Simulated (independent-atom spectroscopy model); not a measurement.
## Data sheet for Yb₂FeC₄ from an independent-atom model

Density 7.902 g/cm³ (from a DFT-relaxed cell); formula mass 450 g/mol; mass fractions Yb 76.9 %, Fe 12.4 %, C 10.7 %.

**Electron mean free paths.** Computed with TPP-2M (inelastic) and free-atom Dirac partial waves (elastic, transport); the effective attenuation length for overlayers is L = λ(1 − 0.738 ω) with albedo ω = λ/(λ + λ_tr). The TPP-2M gap parameter is set to 0, which shortens the paths if the solid is an insulator. Both formulas are extrapolated above 2 keV.

TPP-2M valence count per formula unit: 40; free-electron plasmon energy 24.1 eV.

```
energy (eV)  inelastic λ (nm)  elastic (nm)  transport (nm)  albedo  attenuation length (nm)
        200             0.604         0.386            1.71   0.261                    0.488
        300             0.755         0.489            2.15   0.260                    0.610
        500              1.05         0.659            2.91   0.265                    0.843
        700              1.32         0.801            3.78   0.260                     1.07
       2000              2.93          1.50            11.6   0.202                     2.50
       3000              4.06          1.93            19.4   0.173                     3.54
       3290              4.37          2.05            22.0   0.166                     3.84
       7500              8.63          3.46            69.7   0.110                     7.93
```

**X-ray fluorescence.** Simulated primary fluorescence of a thick homogeneous sample (Sherman equation, xraylib cascade cross sections); no secondary enhancement or detector response. Only a fixed set of main lines is modelled (Kα, Kβ; from Sc Lℓ, Lη, Lα, Lβ1-4,6,15, Lγ1-3; from Gd Mα and Mβ, which are rough), and Siegbahn partners within 80 eV are merged at their weighted mean. Lines under 1 keV or 0.3 % are left out.

Conditions: 20.216 keV photons, incidence 90°, take-off 30° from the surface.

| energy (keV) | assignment | relative intensity | depth (μm) |
| --- | --- | --- | --- |
| 1.521 | Yb Mα1,2 | 2.3 | 0.42 |
| 1.570 | Yb Mβ | 0.30 | 0.20 |
| 6.400 | Fe Kα1,2 | 24.2 | 2.8 |
| 6.545 | Yb Lℓ | 4.2 | 2.9 |
| 7.058 | Fe Kβ1,3 | 4.1 | 3.5 |
| 7.411 | Yb Lα1,2 | 100.0 | 3.1 |
| 7.580 | Yb Lη | 1.7 | 3.3 |
| 8.313 | Yb Lβ4 | 16.3 | 4.0 |
| 8.402 | Yb Lβ1 | 81.0 | 4.1 |
| 8.456 | Yb Lβ6 | 1.4 | 4.2 |
| 8.537 | Yb Lβ3 | 22.9 | 4.2 |
| 8.757 | Yb Lβ2,15 | 24.5 | 4.5 |
| 9.780 | Yb Lγ1 | 10.2 | 2.9 |
| 10.121 | Yb Lγ2,3 | 5.6 | 2.4 |

The depth is the 1/e sampling depth of each line in this geometry.

**Electron-excited X-ray lines.** Line intensities are computed for a thin foil, without absorption or detector efficiency. Only a fixed set of main lines is modelled (Kα, Kβ; from Sc Lℓ, Lη, Lα, Lβ1-4,6,15, Lγ1-3; from Gd Mα and Mβ, which are rough), and Siegbahn partners within 80 eV are merged at their weighted mean. Lines under 0.5 % are left out.

Conditions: 200 keV beam, spectrum up to 20 keV.

| energy (keV) | assignment | relative intensity |
| --- | --- | --- |
| 0.277 | C Kα1,2 | 46.6 |
| 0.615 | Fe Lℓ | 2.4 |
| 0.628 | Fe Lη | 0.64 |
| 0.704 | Fe Lα1,2 | 22.3 |
| 0.718 | Fe Lβ1 | 6.4 |
| 0.792 | Fe Lβ3,4 | 1.3 |
| 1.522 | Yb Mα1,2 | 100.0 |
| 1.570 | Yb Mβ | 25.9 |
| 6.400 | Fe Kα1,2 | 30.4 |
| 6.545 | Yb Lℓ | 2.7 |
| 7.058 | Fe Kβ1,3 | 4.1 |
| 7.411 | Yb Lα1,2 | 59.9 |
| 7.580 | Yb Lη | 0.67 |
| 8.313 | Yb Lβ4 | 4.9 |
| 8.402 | Yb Lβ1 | 25.1 |
| 8.456 | Yb Lβ6 | 0.63 |
| 8.537 | Yb Lβ3 | 6.5 |
| 8.757 | Yb Lβ2,15 | 10.2 |
| 9.780 | Yb Lγ1 | 4.5 |
| 10.121 | Yb Lγ2,3 | 2.8 |
